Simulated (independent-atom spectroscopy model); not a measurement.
## PbSO₄: neutron scattering length density

Material: PbSO₄, density 5.255 g/cm³ (from a DFT-relaxed cell). Calculated from tabulated bound coherent scattering lengths (real part) and cross sections, with absorption scaled as 1/v; nuclear scattering only.

Input settings:

```yaml
task: "neutron"
elements: ["Pb", "S", "O"]
counts: [1, 1, 4]
density: 5.255   # g/cm^3
wavelength: 4.75   # A
hydrogen: "none present"
```

Wavelength 4.75 Å.

* Scattering length density: 3.70 × 10⁻⁶ Å⁻²
* Critical q: 0.0136 Å⁻¹
* Absorption coefficient: 0.0193 cm⁻¹
* Incoherent coefficient: 0.000104 cm⁻¹
* N × coherent cross section (no crystal structure): 0.303 cm⁻¹
* 1/e length, absorption and incoherent: 514 mm
* X-ray scattering length density at Cu Kα (rₑNΣf₁, Henke): 37.3 × 10⁻⁶ Å⁻²
